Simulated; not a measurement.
hypothetical WGe2 (fluorite type, space group Fm-3m)

```
WGe2
1.0
    0.00000     3.06316     3.06316
    3.06316     0.00000     3.06316
    3.06316     3.06316     0.00000
W Ge
1 2
Direct
  0.00000   0.00000   0.00000
  0.25000   0.25000   0.25000
  0.75000   0.75000   0.75000
```

The volume is varied about the relaxed value V₀ at fixed cell shape. Symmetry pins the atoms to their sites.

Level of theory: PBE (plane waves to 420 eV, PAW, scalar-relativistic). k mesh 13×13×13 (Γ-centred), Fermi-Dirac smearing 0.05 eV. Compression counts positive. Spin-orbit coupling is left out, though W is heavy. WGe2 is run without spin polarisation. WGe2 was placed on the fluorite prototype; in this space group it isn't among the measured cells at hand, so it is a hypothetical phase, unless it forms under other conditions. WGe2 was relaxed with its symmetry unable to fall.

| a (Å) | P (GPa) |
|---|---|
| 5.9149 | (withheld) |
| 5.9692 | (withheld) |
| 6.0225 | 6.8 |
| 6.0748 | 3.2 |
| 6.1263 | 0.0 |
| 6.1770 | -2.8 |
| 6.2268 | -5.2 |
| 6.2758 | -7.3 |
| 6.3241 | -9.1 |

### Question
Complete the blanks.

### Answer

- 5.9149, P (GPa): 15.8
- 5.9692, P (GPa): 11.0

(A scan under strain: stresses follow from slopes of the energy per volume, elastic moduli from its curvatures.)
